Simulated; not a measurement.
**Does relaxation matter for the field gradients of CdSe?**

Start: a structure deposited in the COD (the entry's cell lengths or inner coordinates differ somewhat from later room-temperature determinations).

```cif
data_structure
_symmetry_space_group_name_H-M 'P 1'
_symmetry_Int_Tables_number 1
_cell_length_a 4.3000
_cell_length_b 4.3000
_cell_length_c 7.0200
_cell_angle_alpha 90.000
_cell_angle_beta 90.000
_cell_angle_gamma 120.000
_cell_volume 112.41
loop_
_atom_site_label
_atom_site_type_symbol
_atom_site_fract_x
_atom_site_fract_y
_atom_site_fract_z
_atom_site_occupancy
Cd1 Cd 0.33333 0.66667 0.00000 1
Cd2 Cd 0.66667 0.33333 0.50000 1
Se3 Se 0.33333 0.66667 0.38500 1
Se4 Se 0.66667 0.33333 0.88500 1
```

Sites (sets of like atoms) are named by element and the number of their first atom in this list.

All values are calculated (DFT, r2SCAN, plane waves and PAW, scalar-relativistic, 500 eV cutoff, Γ-centred 9×9×5 k-points, Fermi–Dirac smearing 0.01 eV), not measured.

The largest force at the start is 0.28 eV/Å. Relaxing the ions at fixed cell moves them by 0.034 Å at most (atom 1, Cd) and 0.034 Å rms.

```csv
site,atom,moved (Å),first shell before,first shell after,V_zz before (10²¹ V/m²),η before
Cd,1,0.034,4 Se at 2.61–2.70 Å,4 Se at 2.63–2.64 Å,3.29,0.00
Se,3,0.034,4 Cd at 2.61–2.70 Å,4 Cd at 2.63–2.64 Å,-1.52,0.00
```

Problem. What are V_zz and η after the relaxation?

Solution. 

```
site  atom  V_zz after  η after  change of V_zz
  Cd     1        0.14     0.00           -3.15
  Se     3        0.28     0.00           +1.80
```

The largest change of V_zz is on Cd, from 3.29 to 0.14. In per cent, |V_zz| changes by -96 on Cd (all sites that start above 0.5, bar those whose gradient vanishes or changes sign or whose main axis turns by over 40°). V_zz changes sign on Se (same axis).

Without spin–orbit coupling (the program notes it for Cd) the gradients can shift by some per cent, and by up to a factor of two, as the program warns.

Timing: of two timed runs behind this (inputs of 4 atoms), the shorter took 88 s of wall time and the longer 3.6 min, on one thread of Arm Neoverse N1. Launch command: `dft run input.yaml --threads 1 --pin off --max-ram 3072MiB --backend cpu --events-out ev --progress --plain --runs-dir out`. The hosts were shared with other jobs. The program was a development build.
